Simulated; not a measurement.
Data:

Y$_{3}$Si$_{5}$:
Space group P-62m (No. 189); a = 6.4987 Å, b = 6.4987 Å, c = 4.1545 Å, α = 90.00°, β = 90.00°, γ = 120.00°

```json
[
 {"atom": "Y", "site": "3f", "symmetry": "m2m", "x": "0.0000", "y": "0.6456", "z": "0.0000"},
 {"atom": "Si", "site": "2d", "symmetry": "-6..", "x": "0.3333", "y": "0.6667", "z": "0.5000"},
 {"atom": "Si", "site": "3g", "symmetry": "m2m", "x": "0.7374", "y": "0.7374", "z": "0.5000"}
]
```

This is the PBEsol-relaxed structure.

All from DFT-PBEsol with PAW potentials, unless another level is named. Predict the electronic character.

metallic (no gap).

Next, the formation energy from the elements (no fitted shifts)?

-0.77 eV/atom.

What about the density of states at the Fermi level?

0.35 states/eV per atom (mean over ±0.08 eV).

Next, the gap with spin–orbit coupling?

none (metallic).

The start of the workflow was typed in or built on a structure type; neither database checked (COD, Materials Project) lists it. Whether it is the stable phase at ambient conditions was not checked. The cell was relaxed with PBEsol under the symmetry of its start; of distortions, only those at the zone centre were tested. No spin polarisation was allowed. The references are the lowest solids computed at this level, not always the standard phases. Scalar-relativistic: spin–orbit coupling is off unless named, which matters more the heavier the elements.

Potentials: the earlier of the program's two PAW sets. The files were generated under PBE; for other functionals the program regenerates the frozen cores, and for LDA and PBEsol the local potential too.
